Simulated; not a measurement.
**Band gaps by level of theory, and what hangs on them**

Gaps differ from one level of theory to the next, and quantities that depend exponentially on the gap inherit the difference many times over.

Si is included as a familiar case. T = 400 K, k_BT = 0.03447 eV. HSE06 is the comparison here, not the truth.

**Data**

Levels of theory: the r²SCAN gap: r²SCAN, on the r²SCAN cell; the HSE06 gap: HSE06, on the r²SCAN cell.

Model: opening = HSE06 − r²SCAN; ratio = HSE06/r²SCAN; n_i ∝ exp(−E_g/2k_BT), so n_i falls by opening/(2k_BT ln 10) decades from the first level to the last; edge shift = 1239.8 nm × (1/first gap − 1/last gap).

```csv
crystal,r²SCAN gap (eV),HSE06 gap (eV),opening (eV),ratio,fall in n_i (decades),edge shift (nm)
"Si (diamond type), reference",0.77,1.14,0.370,1.48,2.3,523
"BaBrF (P4/nmm, tP6)",5.41,6.09,0.680,1.13,4.3,25.6
"MgO (P6₃/mmc, hP4)",4.09,5.04,0.950,1.23,6.0,57.1
"NaTcO4 (I4₁/a, tI24)",3.19,4.21,1.020,1.32,6.4,94.2
```

Runs started from generated or typed cells of the structure named: Si. Not checked to be the ambient phase: BaBrF (P4/nmm, tP6); NaTcO4 (I4₁/a, tI24). No claim is made that these are known or stable phases: MgO (P6₃/mmc, hP4). Over 15 meV/atom above the lowest phase of their formula at hand: MgO (P6₃/mmc, hP4) (62 meV/atom, r²SCAN). Spin–orbit coupling is left out unless named; in separate runs it moves the gap by BaBrF (P4/nmm, tP6) −0.17 eV (r²SCAN); it moves the gap of NaTcO4 (I4₁/a, tI24) by under 0.05 eV.

**Worked example**

For BaBrF (P4/nmm, tP6), step by step:

1. gap opening: 6.09 − 5.41 = 0.680 eV
2. ratio: 6.09/5.41 = 1.13
3. fall in n_i: 0.680/(2 × 0.03447 × 2.3026) = 4.3 decades
4. edge shift: 1239.8/5.41 − 1239.8/6.09 = 25.6 nm

Arithmetic for Si:

1. gap opening: 1.14 − 0.77 = 0.370 eV
2. ratio: 1.14/0.77 = 1.48
3. fall in n_i: 0.370/(2 × 0.03447 × 2.3026) = 2.3 decades
4. edge shift: 1239.8/0.77 − 1239.8/1.14 = 523 nm

**Result**

Ranking by gap opening, highest first: NaTcO4 (I4₁/a, tI24) (1.020 ± 0.099) ≈ MgO (P6₃/mmc, hP4) (0.950 ± 0.099), BaBrF (P4/nmm, tP6) (0.680 ± 0.099), Si (0.370 ± 0.099). The ± follows from allowances picked for this note (r²SCAN gap 0.07 eV, HSE06 gap 0.07 eV), carried to first order and added in quadrature; ≈ joins neighbours closer than their two ± added in quadrature.

**Caveats**

All gaps of a row belong to one cell; the dearer levels use coarser meshes. Where several phases of a formula are at hand, those over 0.1 eV/atom above the lowest were not drawn (by r²SCAN where it compared them, else by the largest value; a layered or molecular lowest phase counts only with a dispersion term); other phases could lie lower still. Crystals of Pb, Bi, Tl or Hg, those whose gap spin–orbit coupling moves by over 0.3 eV, and those of Te, I or Sb with no such test at hand were not drawn. The rows are a sample and no shortlist: familiar crystals first, some related and some not, whatever their agreement with measurement; tables with many equal figures were not kept. Limits of the draw: first gap over 0.2 eV; no magnets, V to Ni, Ru, Rh, Os or Ir; no unfamiliar magnets, and cubic perovskites only if shown or known to be stable. As a rule kept out of such tables: 4f compounds, open-shell compounds run without a Hubbard term, cells found unstable in the tests at hand, cells close to a higher symmetry, and runs set to a pressure or over 12 % in volume from the crystal's fullest run.
